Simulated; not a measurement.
SrTiO$_{3}$:
```yaml
crystal:
  lattice:
    - [3.89108, 0.00000, 0.00000]
    - [0.00000, 3.89108, 0.00000]
    - [0.00000, 0.00000, 3.89108]
  atoms:
    - { symbol: Sr, position: [0.00000, 0.00000, 0.00000] }
    - { symbol: Ti, position: [0.50000, 0.50000, 0.50000] }
    - { symbol: O, position: [0.00000, 0.50000, 0.50000] }
    - { symbol: O, position: [0.50000, 0.50000, 0.00000] }
    - { symbol: O, position: [0.50000, 0.00000, 0.50000] }
```

x, y and z are the axes in which the lattice vectors are written.

### Question
Give the high-frequency dielectric tensor and the Born effective charge tensors of the independent atoms from DFPT, PBEsol in a plane-wave PAW code.

### Answer

ε∞:
```
6.31  0.00  0.00
0.00  6.31  0.00
0.00  0.00  6.31
```
Z* of atom 1 (Sr), rows: field, columns: displacement, in e:
```
2.56  0.00  0.00
0.00  2.56  0.00
0.00  0.00  2.56
```
Z* of atom 2 (Ti), rows: field, columns: displacement, in e:
```
7.30  0.00  0.00
0.00  7.30  0.00
0.00  0.00  7.30
```
Z* of atom 3 (O), rows: field, columns: displacement, in e:
```
-5.78   0.00   0.00
 0.00  -2.04   0.00
 0.00   0.00  -2.04
```

Space group Pm-3m (cubic perovskite). The PBEsol relaxation kept the symmetry of its start. No spin polarisation was allowed. Scalar-relativistic: spin–orbit coupling is off unless named, which matters more the heavier the elements.

Potentials: the later of the program's two PAW sets.
